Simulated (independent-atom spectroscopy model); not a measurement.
LaMg₁₄Cd: ion backscattering

Material: LaMg₁₄Cd, density 2.537 g/cm³ (from a DFT-relaxed cell). Simulated ion backscattering from a thin film (Rutherford cross sections with L'Ecuyer screening, mean atomic weights, no energy loss or resonances); ideal resolution, and atoms about as light as the ion give no peak.

Conditions: 2 MeV ⁴He ions, scattering angle 120°.

| energy (keV) | assignment | relative intensity | kinematic factor | cross section (b/sr) |
| --- | --- | --- | --- | --- |
| 1214 | Mg | 60.8 | 0.6070 | 0.321 |
| 1797 | Cd | 71.0 | 0.8986 | 5.25 |
| 1834 | La | 100.0 | 0.9172 | 7.40 |

**Question.** How do the shares of the listed intensity compare with the atomic fractions?

**Answer.** La: 43.1 % of the intensity, 6.2 % of the atoms; Cd: 30.6 % of the intensity, 6.2 % of the atoms; Mg: 26.2 % of the intensity, 87.5 % of the atoms. The Rutherford cross section grows roughly as Z².
